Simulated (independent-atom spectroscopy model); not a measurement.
# X-ray reflectivity of SnO₂ / TiO₂ / Al₂O₃

Simulated: specular X-ray reflectivity by Parratt recursion with Névot-Croce roughness and Henke factors; no beam divergence or background; θ is the grazing angle of incidence, not 2θ. Photon energy 8047.8 eV; layers from the top.

| layer | density (g/cm³) | thickness (nm) | roughness of its top (nm) |
| --- | --- | --- | --- |
| SnO₂ | 6.12 | 21.1 | 0.3 |
| TiO₂ | 3.78 | 45.2 | 0.35 |
| Al₂O₃ | 3.95 | substrate | 0.93 |

```
θ (°)  log₁₀ R
 0.06    -0.01
 0.07    -0.02
 0.08    -0.02
 0.09    -0.02
  0.1    -0.02
 0.11    -0.03
 0.12    -0.03
 0.13    -0.03
 0.14    -0.03
 0.15    -0.04
 0.16    -0.04
 0.17    -0.04
 0.18    -0.05
 0.19    -0.05
  0.2    -0.05
 0.21    -0.06
 0.22    -0.06
 0.23    -0.07
 0.24    -0.07
 0.25    -0.08
 0.26    -0.09
 0.27    -0.10
 0.28    -0.11
 0.29    -0.13
  0.3    -0.15
 0.31    -0.18
 0.32    -0.21
 0.33    -0.27
 0.34    -0.34
 0.35    -0.43
 0.36    -0.57
 0.37    -0.76
 0.38    -0.98
 0.39    -1.16
  0.4    -1.27
 0.41    -1.31
 0.42    -1.28
 0.43    -1.22
 0.44    -1.19
 0.45    -1.21
```

The reflectivity stays below one half from 0.34° on. Away from its ends the grid shows 1 minimum deeper than 0.02 in log₁₀ R, and log₁₀ R is -1.2 at 0.45°.
